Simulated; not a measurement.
Input file for the program:

Input:
```yaml
crystal:
  lattice:
    - [2.942028, 0.0, 0.0]
    - [0.0, 2.942028, 0.0]
    - [0.0, 0.0, 2.942028]
  atoms:
    - { symbol: Al, position: [0.0, 0.0, 0.0], spin: 0.0 }
    - { symbol: Co, position: [0.5, 0.5, 0.5], spin: 3.0 }
kpoints:
  mp_grid: { grid: [11, 11, 11] }
basis: { xc_grid: 2 }
hamiltonian:
  xc: pbesol
  pseudopotentials: { kind: paw }
magnetization: { spin_polarized: true }
scf:
  occupations: { method: gaussian, width: 0.1 }
relax:
  f_tol: 0.02
  max_steps: 150
  cell: {}
output: { eigenvalues: true, populations: true }
```

Output (shortened):

```
Pseudopotential: Al, paw, valence charge 3
Pseudopotential: Co, paw, valence charge 17
Functional definition: PBEsol
Crystal: 2 atoms, lattice volume = 25.465 Å³
Basis set: ecut = 420 eV, 485 PW (Γ), exchange–correlation on 40×40×40 points (8 copies of the dense FFT grid, shifted against one another)
Bands: 16, of which v1, the nominal top of the filled ones, is band 10 counted from 1 (9 counted from 0)
Symmetry: 48 space group operations
Space group: Pm-3m (ITA 221), of the structure as read, at distance tolerance 2.9e-5 Å
k-points: 56 of 1331
Starting moments: Σ|m| = 3 μB on 1 of 2 sites
Mixer restart at iter 1: flushing history
Mixer restart at iter 3: flushing history
WARN: the starting moments were not kept: the SCF closed with an absolute magnetisation of 4.8e-6 μB, where they sum to 3 μB in size (1 site) …
SCF 1 converged in 14 iterations: F = -5618.582759 eV  dr2 = 4.97e-12
relax step   1: F+E_penalty+E_count = -5618.58275896 eV  Δ(F+E_penalty+E_count) = +0.000e0 eV  max|allowed force component| = 0.0 eV/Å  Δτ_max = 0.0000 Å  P = -18.413 GPa  Ω = 25.465 Å³  (14 SCF iters, dr2 threshold 1.00e-7 eV, accepted)
Crystal: 2 atoms, lattice volume = 23.291 Å³
Basis set: ecut = 420 eV, 461 PW (Γ), exchange–correlation on 40×40×40 points (8 copies of the dense FFT grid, shifted against one another)
Starting moments: Σ|m| = 3 μB on 1 of 2 sites; this step starts from the density that it was given
the starting moments were not kept: the SCF closed with an absolute magnetisation of 5.1e-6 μB, where they sum to 3 μB in size (1 site) …
SCF 2 converged in 9 iterations: F = -5618.758246 eV  dr2 = 2.68e-8
relax step   2: F+E_penalty+E_count = -5618.75824610 eV  Δ(F+E_penalty+E_count) = -1.755e-1 eV  max|allowed force component| = 0.0 eV/Å  Δτ_max = 0.0000 Å  P = -6.220 GPa  Ω = 23.291 Å³  energy of the carried Pulay correction = +1.436e-3 eV  (9 SCF iters, dr2 …
Crystal: 2 atoms, lattice volume = 22.320 Å³
the starting moments were not kept: the SCF closed with an absolute magnetisation of 5.4e-6 μB, where they sum to 3 μB in size (1 site) …
SCF 3 converged in 9 iterations: F = -5618.773936 eV  dr2 = 1.01e-7
relax step   3: F+E_penalty+E_count = -5618.77393627 eV  Δ(F+E_penalty+E_count) = -1.569e-2 eV  max|allowed force component| = 0.0 eV/Å  Δτ_max = 0.0000 Å  P = +1.566 GPa  Ω = 22.320 Å³  energy of the carried Pulay correction = +2.120e-3 eV  (9 SCF iters, dr2 …
Crystal: 2 atoms, lattice volume = 22.498 Å³
the starting moments were not kept: the SCF closed with an absolute magnetisation of 2.9e-6 μB, where they sum to 3 μB in size (1 site) …
SCF 4 converged in 8 iterations: F = -5618.774672 eV  dr2 = 7.61e-9
relax step   4: F+E_penalty+E_count = -5618.77467232 eV  Δ(F+E_penalty+E_count) = -7.361e-4 eV  max|allowed force component| = 0.0 eV/Å  Δτ_max = 0.0000 Å  P = -0.005 GPa  Ω = 22.498 Å³  energy of the carried Pulay correction = +1.992e-3 eV  (8 SCF iters, dr2 …
Crystal: 2 atoms, lattice volume = 22.498 Å³
the starting moments were not kept: the SCF closed with an absolute magnetisation of 4.0e-9 μB, where they sum to 3 μB in size (1 site) …
SCF 5 converged in 9 iterations: F = -5618.773469 eV  dr2 = 2.34e-12
relax step   5: F+E_penalty+E_count = -5618.77346907 eV  Δ(F+E_penalty+E_count) = +1.203e-3 eV  max|allowed force component| = 0.0 eV/Å  Δτ_max = 0.0000 Å  P = -0.070 GPa  Ω = 22.498 Å³  stress off target by 6.95e-2 GPa  SCF on the basis re-selected at this …
Crystal: 2 atoms, lattice volume = 22.490 Å³
the starting moments were not kept: the SCF closed with an absolute magnetisation of 1.9e-6 μB, where they sum to 3 μB in size (1 site) …
SCF 6 converged in 7 iterations: F = -5618.773477 eV  dr2 = 2.25e-10
relax step   6: F+E_penalty+E_count = -5618.77347685 eV  Δ(F+E_penalty+E_count) = -7.785e-6 eV  max|allowed force component| = 0.0 eV/Å  Δτ_max = 0.0000 Å  P = -0.001 GPa  Ω = 22.490 Å³  energy of the carried Pulay correction = +6.039e-6 eV  (7 SCF iters, dr2 …
Crystal: 2 atoms, lattice volume = 22.490 Å³
the starting moments were not kept: the SCF closed with an absolute magnetisation of 7.6e-7 μB, where they sum to 3 μB in size (1 site) …
SCF 7 converged in 3 iterations: F = -5618.773479 eV  dr2 = 5.66e-13
relax step   7: F+E_penalty+E_count = -5618.77347871 eV  Δ(F+E_penalty+E_count) = -1.858e-6 eV  max|allowed force component| = 0.0 eV/Å  Δτ_max = 0.0000 Å  P = -0.001 GPa  Ω = 22.490 Å³  stress off target by 9.84e-4 GPa  SCF on the basis re-selected at this …
the relaxation's final electronic state is not compared with the one that a single-point calculation of its input finds at the relaxed geometry …
SCF converged after 3 iterations
Stability not checked: this state was not tested for a lower state beside it, because too few of the mixer's solves of this state at the end of the SCF gave a …
Magnetization: 0.0000 μB (10.0000 up, 10.0000 down)
Absolute magnetization: 0.0000 μB (∫|ρ↑−ρ↓|, with the PAW one-centre terms)
Spin contamination: 0.0000 ħ² per cell (⟨S²⟩ above its minimum at these occupations)
Per-site moments (μB) at R_I (Å): [(-4.7790295468748104e-8, 1.0083712347382587), (5.408618785614364e-7, 1.0083712347382587)]
Free energy (F): -5618.773479 eV
Harris-Foulkes:  -5618.773479 eV  (|F-HF|=1.82e-12)
Internal energy: -5618.768358 eV  (E = F + TS)
E sigma→0 (E₀):  -5618.770918 eV
Entropy (-TS):   -0.005121 eV (-2.561 meV/atom)
Fermi energy:    14.864193 eV
--- Per-component energies (eV) ---
  E_band       = -276.384606
  E_kinetic    = 484.937434
  E_local      = -3637.502759  (includes V_loc(G=0)·N_el)
  E_nonlocal   = 468.458932
  E_hartree    = 1570.428793
  E_xc         = -199.697557
  E_vxc        = -236.988472  (∫ρ·V_xc dr)
  E_paw        = -1940.324569  (= ΣΔE_a)
  E_vpaw       = -496.147459  (= ΣTr[D̂ρ^β])
  E_aug_tail   = 0.000085  (compensation charges beyond the density's cutoff)
  E_ewald      = -2365.276274
  E_core_change = 0.207558  (= ΣΔE_core)
  E_smearing   = -0.005121  (= −TS)
  E_closure    = 0.000000  (closes the sum)
  Σ components = -5618.773479   (vs F -5618.773479, Δ=0.00e0)
--- Forces (eV/Å), atoms counted from 1 ---
  atom   1  Al     0.00000000     0.00000000     0.00000000
  atom   2  Co     0.00000000     0.00000000     0.00000000
  max |Σ_I F_I| component: 0.0 eV/Å
--- Stress (GPa, compression-positive) ---
       -0.000984       0.000000       0.000000
        0.000000      -0.000984       0.000000
        0.000000       0.000000      -0.000984
  P = ⅓ Tr σ = -0.0010 GPa (-0.010 kbar)
--- Band table (eV; the first three rows and the last of 112) ---
  k-point 0 ↑: bands = ["-79.6198", "-43.0506", "-43.0506", "-43.0506", "3.5655", "11.7250", "11.7250", "14.0064", "14.0064", "14.0064", "20.9315", "20.9315", "20.9315", "23.6961", "23.6961", "30.5118"]
  k-point 1 ↑: bands = ["-79.6194", "-43.0544", "-43.0502", "-43.0502", "3.7256", "11.7092", "11.7701", "13.9187", "13.9187", "14.0158", "19.5867", "21.1538", "21.1538", "23.6692", "24.9263", "31.0190"]
  k-point 2 ↑: bands = ["-79.6186", "-43.0648", "-43.0494", "-43.0494", "4.2011", "11.5864", "11.8942", "13.6992", "13.6992", "14.0411", "17.6345", "21.7791", "21.7791", "23.5913", "26.5177", "32.5999"]
  k-point 55 ↓: bands = ["-79.6093", "-43.0890", "-43.0889", "-43.0889", "10.6590", "10.8330", "10.8330", "14.4934", "14.4934", "16.3690", "17.2467", "17.2467", "19.2301", "20.6126", "20.6126", "21.2482"]
--- Relaxed structure (5 steps of the walk, 5 accepted, 2 SCFs on fresh bases) ---
  F+E_penalty+E_count = -5618.77347871 eV   max|allowed force component| = 0.0 eV/Å   (the final SCF, on the basis selected at the relaxed cell)
  cell:  # Å, volume = 22.4904 Å³
    - [2.8227074124567704, 0.0, 0.0]
    - [0.0, 2.8227074124567704, 0.0]
    - [0.0, 0.0, 2.8227074124567704]
  atoms:
    - { symbol: Al, position: [0.0, 3.969196487153354e-47, 9.922991217883385e-48] }
    - { symbol: Co, position: [0.5, 0.5, 0.5] }
--- Löwdin populations: 2 sites ---
  site symbol       q [e]    m [muB]
     0     Al      3.1836     0.0000
     1     Co     16.6327     0.0000
  spilling = 0.009182 (of n_electrons = 20.000000)
```

Cost: roughly 26 core-seconds on shared cores.

The PBEsol relaxation kept the symmetry of its start. The workflow began spin-polarised and lost its moments.

Potentials: the later of the program's two PAW sets.

The program is a plane-wave DFT code.
